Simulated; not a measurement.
The start is a generated trial cell of MgB2 in the MoSi2 structure type. The structure is fully relaxed (lattice and positions, P = 0) with PBE (plane waves to 420 eV, PAW, scalar-relativistic). First-step values are on the input's coarse k-mesh.

Input (later rounds restart from its end on a renewed k-mesh):
Input:
```yaml
crystal:
  lattice:
    - [-1.5223, 1.5223, 3.725894]
    - [1.5223, -1.5223, 3.725894]
    - [1.5223, 1.5223, -3.725894]
  atoms:
    - { symbol: Mg, position: [0, 0, 0] }
    - { symbol: B, position: [0.3353, 0.3353, 0] }
    - { symbol: B, position: [0.6647, 0.6647, 0] }
basis: { ecutwfc: 420, ecutrho_ratio: 4, xc_grid: 2, fft_grid_basis: typed }
kpoints: { mp_grid: { grid: [11, 11, 11] } }
hamiltonian:
  xc: pbe
  dispersion: none
  pseudopotentials: { kind: paw }
scf: { occupations: { method: fermi_dirac, width: 0.05 } }
relax: { f_tol: 0.01, max_steps: 100, cell: { stress_tol: 0.02 } }
output: { forces: true, stress: true }
```

Problem. What pressure does the first self-consistent step give?

Solution. -5 GPa (negative: the cell is under tension).

Problem. How much energy is released per atom?

Solution. 0.51 eV/atom.

Problem. How does the volume change?

Solution. -12.6 %, from 11.51 to 10.07 Å³/atom.

Problem. What band gap does the relaxed structure have at this level?

Solution. No gap (metallic).

Problem. Write out the relaxed structure.

Solution. 
```cif
data_B4Mg2
_chemical_formula_sum 'Mg2 B4'
_space_group_name_H-M_alt 'I4/mmm'
_space_group_IT_number 139
_space_group_name_Hall '-I 4 2'
_cell_length_a 2.68306
_cell_length_b 2.68306
_cell_length_c 8.39009
_cell_angle_alpha 90.000
_cell_angle_beta 90.000
_cell_angle_gamma 90.000
loop_
_atom_site_label
_atom_site_type_symbol
_atom_site_symmetry_multiplicity
_atom_site_Wyckoff_symbol
_atom_site_fract_x
_atom_site_fract_y
_atom_site_fract_z
_atom_site_occupancy
Mg1 Mg 2 a 0.00000 0.00000 0.00000 1
B1 B 4 e 0.00000 0.00000 0.28278 1
```
(The calculation used a cell of 3 atoms; values per cell refer to that cell.)

The space group stays I4/mmm (No. 139) (the run could not lower it); the end is AFLOW prototype AB2_tI6_139_a_e (C11_b, as in Si2Mo), with 3 atoms in the primitive cell. Final values are on a 24×24×24 k-mesh of the relaxed cell. No spin polarisation in the result.

The run could not lose the symmetry of its start: the end is stationary, and may be a saddle point rather than a minimum.

The relaxed structure here is a generated cell of MgB2: the first start was made by placing the elements on the sites of a structure type, and the end was not matched to a known phase here, so it may be hypothetical. Known forms of MgB2 include space group No. 191.
